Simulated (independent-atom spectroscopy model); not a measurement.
Ion backscattering of Dy₄Co₃

Material: Dy₄Co₃, density 9.307 g/cm³ (from a DFT-relaxed cell). Simulated ion backscattering from a thin film (Rutherford cross sections with L'Ecuyer screening, mean atomic weights, no energy loss or resonances); ideal resolution, and atoms about as light as the ion give no peak.

Conditions: 3 MeV ⁷Li ions, scattering angle 170°.

```
energy (keV)  assignment  relative intensity  kinematic factor  cross section (b/sr)
        1866          Co                12.4            0.6220                 0.929
        2527          Dy               100.0            0.8424                  5.63
```
